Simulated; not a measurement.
According to the unnamed program at the LDA level (PAW), Ba$_{2}$N in the trigonal phase (R-3m; Ba on 6c, N on 3a) relaxes to a = 3.857 Å, c = 22.171 Å. Ba has 3 nearest neighbours from 2.67 Å (trigonal pyramidal); N has 6 nearest neighbours from 2.67 Å (octahedral). Against the elements it lies at -0.65 eV/atom, with no fitted shifts.

Electronic character: metallic (no gap).

The bulk modulus is 19.4 GPa. The highest mode at Γ lies at 331 cm⁻¹.

The first step of the workflow began from a Materials Project structure, measured or hypothetical; the Crystallography Open Database files this formula in space group No. 166, but the cells were not matched. Its standing as an ambient phase is unchecked. Symmetry was held in the LDA relaxation; whether a distortion lowers the energy is not shown. With an odd number of electrons in the cell and no spin polarisation, the count alone makes it a metal. As this level gives no gap, phonon frequencies hold no LO–TO term and depend on the k-mesh and smearing (Fermi–Dirac, 0.1 eV here). The references are the lowest solids computed at this level, not always the standard phases (solids in place of the gases). Scalar-relativistic: spin–orbit coupling is off unless named, which matters more the heavier the elements.

Potentials: the later of the program's two PAW sets.
